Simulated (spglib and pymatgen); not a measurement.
The cell below is in an arbitrary setting: basis, origin, orientation and order of atoms are not standard.

```
SnSe2
1.0
    3.84190     0.00000     0.00000
    1.92095     3.32718     0.00000
    3.84190     0.00000     6.48588
Se Sn
2 1
Cartesian
  2.67116   0.39540   3.57664
  2.67118   2.61353   0.42580
  4.59209   1.50445   2.00122
```

Q: What is the symmetry of this crystal? Give space group, standard cell and sites.

A: Trigonal, point group -3m, Pearson symbol hP3, CdI2 type structure; the primitive cell holds 3 atoms. Sites, in one of the equivalent choices of origin:

Space group P-3m1 (No. 164); a = 3.8419 Å, b = 3.8419 Å, c = 6.4859 Å, α = 90.00°, β = 90.00°, γ = 120.00°

```
atom  site  symmetry       x       y       z
----  ----  --------  ------  ------  ------
Sn      1a      -3m.  0.0000  0.0000  0.0000
Se      2d       3m.  0.3333  0.6667  0.2429
```

Coordinates from mp-665 of the Materials Project (computed, not measured). (spglib and pymatgen; tolerance 0.01 Å.)
